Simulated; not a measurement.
MgO (rock salt)

```xyz
2
Lattice="0.0000 2.1269 2.1269 2.1269 0.0000 2.1269 2.1269 2.1269 0.0000" Properties=species:S:1:pos:R:3 pbc="T T T"
Mg     2.1269     2.1269     2.1269
O      0.0000     0.0000     0.0000
```

This relaxed cell (volume V₀) is scaled evenly in all directions, its shape held. Symmetry pins the atoms to their sites.

The numbers are results of PBE (plane waves to 420 eV, PAW, scalar-relativistic), not measurements. k mesh 13×13×13 (Γ-centred), Fermi-Dirac smearing 0.05 eV. Energies are smeared free energies. Compression counts positive. MgO was relaxed with its symmetry unable to fall. The relaxation of MgO began in P3_121 and ended in this group. ΔE is measured from the relaxed starting cell.

```
V (Å³/atom)  ΔE (meV/atom)
-----------  -------------
8.082                154.0
8.339                101.4
8.596                 61.7
8.852                 33.0
9.109                 14.0
9.365                  3.4
9.622                  0.0
9.879                  3.1
10.135                11.7
10.392                25.2
10.648            withheld
10.905                64.3
11.161                89.0
```

Q: Fit a third-order Birch-Murnaghan form (E₀, V₀, B₀, B₀′ free) to the given rows and predict ΔE at V = 10.648.

A: Least squares on the 12 given rows: ΔE = E₀ + (9V₀B₀/16)·y²·[2 + (B₀′ − 4)y], y = (V₀/V)^(2/3) − 1, with V₀ = 9.622 Å³/atom, B₀ = 149.1 GPa (160.2 GPa = 1 eV/Å³; the term in eV is multiplied by 1000), B₀′ = 4.09, E₀ = 0.04 meV/atom; root-mean-square residual 0.04 meV/atom. At 10.648 the fit gives 42.9 meV/atom; the calculation gives 42.9 meV/atom, the same to the digits shown. For the pressure the fit gives -12.3 GPa against the computed -12.3 GPa.

(Under strain, the slope of the energy per volume gives the stress and its curvature an elastic modulus.)
